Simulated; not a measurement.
The start is a relaxed BaTiO3 cell, doubled along one cell vector, shaken by Gaussian noise of σ = 0.08 Å a coordinate. The structure is fully relaxed (lattice and positions, P = 0) with PBEsol (plane waves to 420 eV, PAW, scalar-relativistic). The first steps use a coarse 6×3×6 k-mesh.

Starting cell:
```yaml
crystal:
  lattice:
    - [3.97023, 0.00000, 0.00000]
    - [0.00000, 7.94045, 0.00000]
    - [0.00000, 0.00000, 3.97023]
  atoms:
    - { symbol: Ba, position: [0.54338, 0.24632, 0.47713] }
    - { symbol: Ba, position: [0.52243, 0.74440, 0.50253] }
    - { symbol: Ti, position: [0.98219, 0.00544, 0.99900] }
    - { symbol: Ti, position: [0.96828, 0.49463, 0.99445] }
    - { symbol: O, position: [0.03538, 0.24953, 0.03719] }
    - { symbol: O, position: [0.00685, 0.74997, 0.00211] }
    - { symbol: O, position: [0.01817, 0.99472, 0.52195] }
    - { symbol: O, position: [0.98434, 0.50891, 0.51978] }
    - { symbol: O, position: [0.47230, 0.00531, 0.00533] }
    - { symbol: O, position: [0.50173, 0.49864, 0.97584] }
```

* **Energy released**: 75 meV/atom
* **Shortest distances (start → end)**: The closest pairs of elements (up to four, under 3.6 Å), start → end: O–Ti 1.85 → 1.88 Å; O–O 2.60 → 2.78 Å; Ba–O 2.62 → 2.76 Å; Ba–Ti 3.21 → 3.39 Å
* **Band gap at the end**: 2.32 eV, indirect (valence top at T, conduction bottom at Γ) (no spin-orbit coupling)
* **Optimiser moves**: 8

Relaxed structure:

```cif
data_Ba3O9Ti3
_chemical_formula_sum 'Ba3 Ti3 O9'
_space_group_name_H-M_alt 'R3m :H'
_space_group_IT_number 160
_space_group_name_Hall 'R 3 -2"'
_cell_length_a 5.63528
_cell_length_b 5.63528
_cell_length_c 6.92642
_cell_angle_alpha 90.000
_cell_angle_beta 90.000
_cell_angle_gamma 120.000
loop_
_atom_site_label
_atom_site_type_symbol
_atom_site_symmetry_multiplicity
_atom_site_Wyckoff_symbol
_atom_site_fract_x
_atom_site_fract_y
_atom_site_fract_z
_atom_site_occupancy
Ba1 Ba 3 a 0.00000 0.00000 0.50280 1
Ti1 Ti 3 a 0.00000 0.00000 0.01382 1
O1 O 9 b 0.32915 0.16457 0.15530 1
```
(The calculation used a cell of 5 atoms; values per cell refer to that cell.)

Final values are on a 8×8×8 k-mesh of the relaxed cell. No spin polarisation in the result.

Of the parent cell (Pm-3m (No. 221)): This is a high-temperature form of BaTiO3; at low temperature it distorts.

The first start was generated by placing the elements on the sites of a structure type. A measured structure of BaTiO3 has the same space group, R3m (No. 160); the sites were not compared with it. Another known form has space group No. 99.
